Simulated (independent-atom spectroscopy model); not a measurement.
## X-ray reflectivity of W / In₂O₃ / Ir / Si

Model calculation of the specular X-ray reflectivity by Parratt recursion with Névot-Croce roughness and Henke factors; no beam divergence or background; θ is the grazing angle of incidence, not 2θ. Photon energy 17479.3 eV; layers from the top.

```tsv
layer	density (g/cm³)	thickness (nm)	roughness of its top (nm)
W	16.77	4.09	0.25
In₂O₃	6.62	2.69	0.58
Ir	21.62	12.4	0.16
Si	2.33	substrate	0.18
```

(θ (°), log₁₀ R): (0.070, -0.02), (0.090, -0.03), (0.110, -0.04), (0.130, -0.05), (0.150, -0.07), (0.170, -0.08), (0.190, -0.11), (0.210, -0.16), (0.230, -0.27), (0.250, -0.69), (0.270, -1.14), (0.290, -0.60), (0.310, -0.72), (0.330, -0.97), (0.350, -0.80), (0.370, -0.80), (0.390, -1.05), (0.410, -1.56), (0.430, -1.77), (0.450, -1.63), (0.470, -1.75), (0.490, -2.18), (0.510, -2.57), (0.530, -2.45), (0.550, -2.62), (0.570, -3.44), (0.590, -2.69), (0.610, -2.17), (0.630, -2.04), (0.650, -2.17), (0.670, -2.60), (0.690, -3.41), (0.710, -2.99), (0.730, -2.71), (0.750, -2.81), (0.770, -3.33), (0.790, -3.64), (0.810, -3.05), (0.830, -2.89), (0.850, -3.06)

The reflectivity stays below one half from 0.25° on. Away from its ends the grid shows 7 minima deeper than 0.02 in log₁₀ R, and log₁₀ R is -3.1 at 0.85°.
